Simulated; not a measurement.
(CH3)2NH on a (100) slab of Ge (Fd-3m (No. 227)), 6 planes, outer planes Ge (top) and Ge (bottom), its top face closed with H on dimers, its bottom face closed with H, 1 a cell of 65.0 Å², relaxed and still whole (its atoms last):

```yaml
crystal:
  lattice:
    - [8.06015, 0.00000, 0.00000]
    - [0.00000, 8.06015, 0.00000]
    - [0.00000, 0.00000, 31.01848]
  atoms:
    - { symbol: Ge, position: [0.50000, 0.25000, 0.28639] }
    - { symbol: Ge, position: [0.50000, 0.75000, 0.28639] }
    - { symbol: Ge, position: [0.00000, 0.25000, 0.28639] }
    - { symbol: Ge, position: [0.00000, 0.75000, 0.28639] }
    - { symbol: Ge, position: [0.50000, 0.50000, 0.33232] }
    - { symbol: Ge, position: [0.50000, 0.00000, 0.33232] }
    - { symbol: Ge, position: [0.00000, 0.50000, 0.33232] }
    - { symbol: Ge, position: [0.00000, 0.00000, 0.33232] }
    - { symbol: Ge, position: [0.75000, 0.50000, 0.37826] }
    - { symbol: Ge, position: [0.75000, 0.00000, 0.37826] }
    - { symbol: Ge, position: [0.25000, 0.50000, 0.37826] }
    - { symbol: Ge, position: [0.25000, 0.00000, 0.37826] }
    - { symbol: Ge, position: [0.75018, 0.74999, 0.42167] }
    - { symbol: Ge, position: [0.74966, 0.24999, 0.42154] }
    - { symbol: Ge, position: [0.25016, 0.75003, 0.42648] }
    - { symbol: Ge, position: [0.24977, 0.25002, 0.42631] }
    - { symbol: Ge, position: [0.98945, 0.75067, 0.47077] }
    - { symbol: Ge, position: [0.98912, 0.24974, 0.47043] }
    - { symbol: Ge, position: [0.51089, 0.75169, 0.47065] }
    - { symbol: Ge, position: [0.51023, 0.24886, 0.47043] }
    - { symbol: Ge, position: [0.90483, 0.00075, 0.51118] }
    - { symbol: Ge, position: [0.90685, 0.49976, 0.51101] }
    - { symbol: Ge, position: [0.59134, 0.00088, 0.51193] }
    - { symbol: Ge, position: [0.59333, 0.49962, 0.51058] }
    - { symbol: H, position: [0.35014, 0.25001, 0.25572] }
    - { symbol: H, position: [0.35030, 0.75005, 0.25566] }
    - { symbol: H, position: [0.84719, 0.25002, 0.25677] }
    - { symbol: H, position: [0.84731, 0.75000, 0.25673] }
    - { symbol: H, position: [0.65259, 0.25004, 0.25670] }
    - { symbol: H, position: [0.65272, 0.74998, 0.25674] }
    - { symbol: H, position: [0.14957, 0.24995, 0.25562] }
    - { symbol: H, position: [0.14969, 0.75001, 0.25566] }
    - { symbol: H, position: [0.97026, 0.00271, 0.55834] }
    - { symbol: H, position: [0.97004, 0.49865, 0.55840] }
    - { symbol: H, position: [0.52641, 0.99494, 0.55907] }
    - { symbol: H, position: [0.53018, 0.49620, 0.55812] }
    - { symbol: C, position: [0.40119, 0.78170, 0.65814] }
    - { symbol: N, position: [0.41528, 0.78007, 0.61129] }
    - { symbol: C, position: [0.25783, 0.74727, 0.58990] }
    - { symbol: H, position: [0.34547, 0.66718, 0.67176] }
    - { symbol: H, position: [0.32274, 0.88678, 0.66803] }
    - { symbol: H, position: [0.52425, 0.79918, 0.67265] }
    - { symbol: H, position: [0.49986, 0.69259, 0.60202] }
    - { symbol: H, position: [0.19636, 0.63089, 0.60041] }
    - { symbol: H, position: [0.27671, 0.74015, 0.55485] }
    - { symbol: H, position: [0.17138, 0.85016, 0.59613] }
```

All numbers below come from an electronic-structure code, DFT PBE+D3(BJ), scalar-relativistic, plane waves, PAW. Plane waves to 420 eV, a k mesh through Γ of 3×3×1 on the computed 46-atom cell and Gaussian smearing (0.10 eV); no spin polarisation. The cell repeats along c with a dipole correction in the vacuum.

It binds with 0.28 eV a molecule against the clean slab and the free molecule (no zero-point or thermal terms); its shortest contact is H–H 2.10 Å. Take first-order desorption with no barrier to adsorption, no reaction on the face and an assumed prefactor of 10^13 s⁻¹.

Question: How long does a molecule stay at 473 K?

Answer: τ = ν⁻¹·exp(E/k_BT) with k_BT = 0.0408 eV: E/k_BT = 6.9, so τ ≈ 1×10^-10 s. At about one hit a site a second (10⁻⁶ mbar) the coverage is near τ × 1 s⁻¹, so a layer needs more than atmospheric pressure.

Question: Where does its peak lie in a desorption experiment heated at 2 K/s?

Answer: The peak obeys E/(k_B·T_p²) = (ν/β)·exp(−E/k_BT_p). Solving gives T_p ≈ 107 K (E/k_BT_p = 30.5). An error of 0.1 eV in E moves it by about 38 K, and larger molecules have larger prefactors, which lowers it.

Question: Is this physisorption or chemisorption?

Answer: The tightest contact, N–Ge 3.83 Å, is 2.01 times the sum of covalent radii, and deformation and lateral interaction add up to 0.00 eV; about 0.03 e cross the plane between them. This is physisorption.

Wall time of the runs, where recorded: PBE+D3(BJ) cell relaxation (2 atoms), 4.9 s on 4 threads; PBE+D3(BJ) single point (3 runs, 10 to 46 atoms), 12 to 86 s each on 8 threads; PBE+D3(BJ) relaxation (4 runs, 10 to 46 atoms), 37 s to 50 min each on 4 to 8 threads. They ran on various Arm Neoverse and Intel Xeon processors. Launch command of the longest: `dft run input.yaml --threads 8 --pin off --max-ram 20480MiB --backend cpu --events-out ev --progress --plain --runs-dir out`. This isn't a like-for-like benchmark. The hosts were shared, and the program was a development build.
